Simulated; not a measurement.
**Bi2S3: ²⁰⁹Bi nuclear quadrupole resonance**

Cell: an entry of the Crystallography Open Database (COD; perhaps a calculated or model structure), its atoms then relaxed with PBE in this cell.

```cif
data_Bi2S3
_symmetry_space_group_name_H-M 'Pnma'
_symmetry_Int_Tables_number 62
_cell_length_a 11.3050
_cell_length_b 3.9810
_cell_length_c 11.1470
_cell_angle_alpha 90.000
_cell_angle_beta 90.000
_cell_angle_gamma 90.000
loop_
_atom_site_label
_atom_site_type_symbol
_atom_site_symmetry_multiplicity
_atom_site_Wyckoff_symbol
_atom_site_fract_x
_atom_site_fract_y
_atom_site_fract_z
Bi1 Bi 4 c 0.5124 0.2500 0.1753
Bi5 Bi 4 c 0.6626 0.7500 0.4684
S9 S 4 c 0.6225 0.7500 0.0560
S13 S 4 c 0.7163 0.2500 0.3071
S17 S 4 c 0.4504 0.7500 0.3706
```

One atom of each set is listed.

Method: Kohn–Sham DFT, r2SCAN, plane waves and PAW, scalar-relativistic, 500 eV cutoff, Γ-centred 3×7×3 k-points, Fermi–Dirac smearing 0.02 eV.

²⁰⁹Bi: I = 9/2, Q = -516.0 mb (year-2017 value). Static lattice, zero field.

Question: At which frequencies do the ²⁰⁹Bi NQR lines lie?

Answer: For I = 9/2 and η = 0 the lines are |C_Q|/24 times 1, 2, 3 and 4; η shifts the lowest up most. At large η the states mix, and weaker lines appear at sums of the main ones; lines under 5 % of the strongest are left out.

| site | atoms | V_zz (10²¹ V/m²) | C_Q (MHz) | η | line frequencies (MHz) |
| --- | --- | --- | --- | --- | --- |
| Bi1 | 4 | 8.25 | -103 | 0.97 | 10.5, 10.8, 15.4, 15.8, 21.2 |
| Bi5 | 4 | -21.0 | 262 | 0.08 | 11.6, 21.7, 32.8, 43.7 |

Spin–orbit coupling is left out, which by the program's warning shifts gradients at and beside heavy atoms such as Bi by some per cent, and by up to a factor of two. Newer work puts Q(²⁰⁹Bi) near −420 mb, which would lower these couplings by about a fifth.

The run took 1.7 min of wall time (3.3 min of CPU time) and 2.4 GiB at its peak, on 2 threads of Arm Neoverse V2 (aarch64; 8 cores open to the job, memory cap 5.0 GiB, no GPU), a shared host with a load of 0.5 a core.
